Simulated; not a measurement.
# ThCd₂ (MoSi2-type structure)

The computed numbers are results of PBEsol, scalar-relativistic (no spin polarisation) in a plane-wave PAW code at 420 eV, 12×12×12 k-mesh, Gaussian smearing of 0.05 eV; PAW files: the program's generated set soft_2.

```
CELL_PARAMETERS angstrom
-1.67726 1.67726 6.45482
1.67726 -1.67726 6.45482
1.67726 1.67726 -6.45482
ATOMIC_POSITIONS crystal
Th 0.00000 0.00000 0.00000
Cd 0.31861 0.31861 0.00000
Cd 0.68139 0.68139 0.00000
```

The start was a prototype's sites filled with these elements, not a measured cell.

The cell above was scaled in volume, and shape and atoms were relaxed at each volume within its symmetry. Energies are counted from the cell above.

```csv
V (Å³/atom),ΔE (meV/atom),P (GPa)
23.24,?,?
23.73,2.2,1.5
24.21,0.0,0.0
24.70,2.2,-1.4
25.18,8.2,-2.6
```

(1) Fill in the withheld row.

(2) What do the points give for the equilibrium volume, the bulk modulus and its pressure derivative (third-order Birch–Murnaghan)?

Answers:

(1) ΔE (meV/atom): 9.2, P (GPa): 3.2.

(2) V0 = 24.20 Å³/atom, B0 = 72 GPa, B0′ = 5.0.

B0·V0 = 72.1 GPa × 24.20 Å³ = 10.89 eV/atom sets the scale: near the minimum ΔE ≈ ½ B0 V0 x², with x = V/V0 − 1, and a pressure of 0.7 GPa squeezes the volume by about 1 %. At the ends of the curve: x = −4.0 % predicts 8.5 meV/atom and the run gives 9.2; x = +4.0 % predicts 8.9 meV/atom and the run gives 8.2. The lopsidedness is anharmonic: atoms resist being pushed together more than being pulled apart.

Spin–orbit coupling, which matters for such heavy elements, is left out. The run is a metal.

Wall time of the runs with 3 atoms in the input, where recorded: PBEsol fixed-volume relaxation (4 runs), 28 to 41 s each; PBEsol single point, 46 s. They ran on 4 threads (processor not recorded). Launch command: `dft run input.yaml --threads 4 --pin off --max-ram 4096MiB --backend cpu --events-out ev --progress --plain --runs-dir out`. The times give a sense of scale, and aren't a controlled comparison. The program was a development build.
